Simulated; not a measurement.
SiSnO3 in space group P4mm (No. 99; Si on 1b, Sn on 1a, O on 1b, O on 2c) under volume change, DFT-PBEsol with PAW potentials, shape and atoms relaxed at each volume.

```json
[
 {"V (Å³/atom)": "10.251", "E − E(relaxed) (meV/atom)": "(withheld)", "P (GPa)": "(withheld)", "gap on the k-mesh (eV)": "(withheld)"},
 {"V (Å³/atom)": "10.589", "E − E(relaxed) (meV/atom)": "13.0", "P (GPa)": "6.44", "gap on the k-mesh (eV)": "0.53"},
 {"V (Å³/atom)": "10.927", "E − E(relaxed) (meV/atom)": "3.1", "P (GPa)": "3.01", "gap on the k-mesh (eV)": "0.61"},
 {"V (Å³/atom)": "11.265", "E − E(relaxed) (meV/atom)": "0.0", "P (GPa)": "0.00", "gap on the k-mesh (eV)": "0.71"},
 {"V (Å³/atom)": "11.602", "E − E(relaxed) (meV/atom)": "(withheld)", "P (GPa)": "(withheld)", "gap on the k-mesh (eV)": "(withheld)"},
 {"V (Å³/atom)": "11.940", "E − E(relaxed) (meV/atom)": "11.0", "P (GPa)": "-5.03", "gap on the k-mesh (eV)": "0.93"},
 {"V (Å³/atom)": "12.278", "E − E(relaxed) (meV/atom)": "23.8", "P (GPa)": "-7.10", "gap on the k-mesh (eV)": "1.01"}
]
```

Q: Complete the blanks.

A: 
- 11.602, E − E(relaxed) (meV/atom): 2.8
- 11.602, P (GPa): -2.65
- 11.602, gap on the k-mesh (eV): 0.82
- 10.251, E − E(relaxed) (meV/atom): 30.6
- 10.251, P (GPa): 10.32
- 10.251, gap on the k-mesh (eV): 0.50

Q: What does a third-order Birch–Murnaghan fit give for V₀, B₀ and B′?

A: V₀ = 11.26 Å³/atom, B₀ = 94.5 GPa, B′ = 3.1.

Q: How does the gap respond to pressure on average, by a straight-line fit against ln V over all seven volumes?

A: dE_g/d ln V ≈ 3.0 eV, so dE_g/dP = −(dE_g/d ln V)/B₀ ≈ -32 meV/GPa (for the gap sampled on this mesh). This is an average over the whole range: the slope is steeper around the relaxed volume and flattens under strong compression.

A made-up cell: these elements were put on the sites of a structure type; neither database checked (COD, Materials Project) lists it. Its standing as an ambient phase is unchecked. The cell was relaxed with PBEsol under the symmetry of its start; its stability against distortions is not shown here. Spin–orbit coupling is left out wherever it is not named.

Potentials: the earlier of the program's two PAW sets. The files were generated under PBE; for other functionals the program regenerates the frozen cores, and for LDA and PBEsol the local potential too.
